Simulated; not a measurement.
A relaxed structure of Hf. Calculation: PBEsol (plane waves to 420 eV, PAW, scalar-relativistic).

```
CELL_PARAMETERS angstrom
      3.15898     0.00000     0.00000
     -1.57949     2.73576     0.00000
      0.00000     0.00000     4.99985
ATOMIC_POSITIONS crystal
  Hf 0.66667 0.33333 0.25000
  Hf 0.33333 0.66667 0.75000
```

### Question
Find the space group and the Wyckoff positions (tolerance 0.01 Å).

### Answer
Space group P6₃/mmc (No. 194); a = 3.1590 Å, b = 3.1590 Å, c = 4.9998 Å, α = 90.00°, β = 90.00°, γ = 120.00°

```csv
atom,site,symmetry,x,y,z
Hf,2d,-6m2,0.6667,0.3333,0.2500
```

This is the hcp (Mg type).

### Question
Give the shortest distances between elements (the closest pairs, up to four, under 3.6 Å).

### Answer
Hf–Hf 3.09 Å.

| Quantity | Value |
|---|---|
| Volume per atom | 21.60 Å³ |
| Band gap | no gap (metallic) |
| Density of states at the Fermi level | about 0.70 states/eV/atom (0.05 eV Fermi–Dirac broadening, 17×17×9 k-mesh) |

No spin polarisation in the result.

The run could not lose the symmetry of its start.

It was reached from a disturbed copy of a P6/mmm (No. 191) cell (AFLOW prototype A_hP1_191_a (A_f, as in Sn)), against which it lies -0.46 eV/atom.
